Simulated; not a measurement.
Nb₃GeP₃S: a first pass over candidate cells

Level of theory: DFT PBE, scalar-relativistic, plane waves, PAW. Each cell gets a short relaxation within its symmetry: 420 eV, a coarse mesh through Γ, smearing of 0.15 eV, at most 16 steps to 0.08 eV/Å and 0.8 GPa. No spin polarisation. Energies are free energies per atom, good to about 0.1 eV/atom between metallic cells, end volumes are rough, and groups of ends are read at 0.1 Å.

The candidates are structure types from databases with the species swapped and random cells on Wyckoff sites, with guessed sizes.

| # | made from | sites | V start (Å³/atom) |
| --- | --- | --- | --- |
| 1 | Nb3SiSnMo3 cell (R3) | Nb 9b; Ge 3a; P 9b; S 3a | 17.5 |
| 2 | random sites (Pm-3m) | Nb 3c; Ge 1b; P 3d; S 1a | 19.9 |
| 3 | random sites (P-1) | Nb 2i, 1f; Ge 1d; P 1g, 1b, 1c; S 1e | 19.7 |
| 4 | random sites (R32) | Nb 9d; Ge 3a; P 9d; S 3b | 23.2 |
| 5 | random sites (Immm) | Nb 4j, 2a; Ge 2b; P 4i, 2d; S 2c | 21.0 |
| 6 | random sites (R-3m) | Nb 9d; Ge 3a; P 9e; S 3b | 21.1 |
| 7 | random sites (R3m) | Nb 3a, 3a, 3a; Ge 3a; P 9b; S 3a | 20.4 |
| 8 | VCu3Te3Se cell (R3m) | Nb 9b; Ge 3a; P 9b; S 3a | 20.3 |
| 9 | random sites (Pm-3m) | Nb 3c; Ge 1a; P 3d; S 1b | 23.3 |
| 10 | random sites (P3m1) | Nb 3d; Ge 1a; P 1b, 1b, 1c; S 1a | 21.6 |
| 11 | random sites (R-3m) | Nb 9e; Ge 3b; P 9d; S 3a | 22.1 |
| 12 | random sites (P6/mmm) | Nb 3g; Ge 1a; P 3f; S 1b | 20.5 |
| 13 | random sites (Pm-3m) | Nb 3d; Ge 1a; P 3c; S 1b | 18.3 |
| 14 | random sites (P4/mmm) | Nb 2g, 1d; Ge 1b; P 2e, 1a; S 1c | 19.7 |
| 15 | random sites (C222) | Nb 2a, 4k; Ge 2b; P 4j, 2d; S 2c | 20.3 |
| 16 | random sites (Pmm2) | Nb 2g, 1d; Ge 1a; P 2f, 1b; S 1c | 23.4 |
| 17 | Li3CuOF3 cell (P4/mmm) | Nb 2h, 1b; Ge 1a; P 2g, 1d; S 1c | 15.3 |
| 18 | random sites (P6mm) | Nb 1a, 2b; Ge 1a; P 1a, 2b; S 1a | 21.9 |
| 19 | random sites (Pmmm) | Nb 2m, 1g; Ge 1h; P 2t, 1d; S 1f | 21.7 |
| 20 | random sites (P-6m2) | Nb 1c, 2h; Ge 1b; P 1a, 2i; S 1d | 20.6 |
| 21 | random sites (P4mm) | Nb 2c, 1b; Ge 1a; P 2c, 1a; S 1b | 18.8 |

Question: Rank the ends, and say which starts fall together.

Answer: The lowest end has space group P4/mmm (No. 123) and 17.0 Å³/atom; only candidate 17 reaches it. The lowest start before relaxing, candidate 17, is that one. 1 other end lies within 0.1 eV/atom of it, so the top isn't resolved yet.

```csv
#,E start (eV/atom),E end (eV/atom),end group,V end (Å³/atom),finished,same end as
17,0.33,0.00,P4/mmm,17.0,yes,-
1,0.51,0.10,R3,15.6,stopped early,-
21,2.25,0.21,P4mm,15.8,stopped early,-
8,0.81,0.31,R3m,18.7,yes,-
5,3.06,0.34,Immm,17.0,yes,-
16,4.37,0.40,Pmm2,18.2,yes,-
13,0.52,0.47,Pm-3m,16.9,yes,-
2,0.65,0.47,Pm-3m,16.9,yes,13
9,1.03,0.50,Pm-3m,17.1,yes,-
20,1.09,0.56,P-6m2,20.1,yes,-
4,3.47,0.57,R32,17.4,yes,-
3,1.78,0.58,P-1,16.7,stopped early,-
10,10.02,0.60,P3m1,25.2,yes,-
7,5.27,0.61,R3m,16.1,stopped early,-
6,1.13,0.64,R-3m,15.7,yes,-
11,1.27,0.64,R-3m,15.8,yes,6
12,1.20,0.80,P6/mmm,17.1,yes,-
18,3.37,0.90,P6mm,21.5,stopped early,-
15,2.76,1.17,C222,21.2,stopped early,-
14,3.07,1.91,P4/mmm,27.8,yes,-
19,4.65,1.98,Pmmm,26.3,yes,-
```

Energies count from the lowest end; groups are read at 0.1 Å. Cells stopped early, at the step cap or the time limit, are upper bounds. Ends are matched loosely, so a merged end can be a slightly distorted copy, and ends listed apart can be strained forms of one structure.

The runs shown took about 15 CPU minutes on Intel(R) Xeon(R) Platinum 8488C (Sapphire Rapids), a shared host. Some candidate types were left out of the draw beforehand, so a known form may be missing.
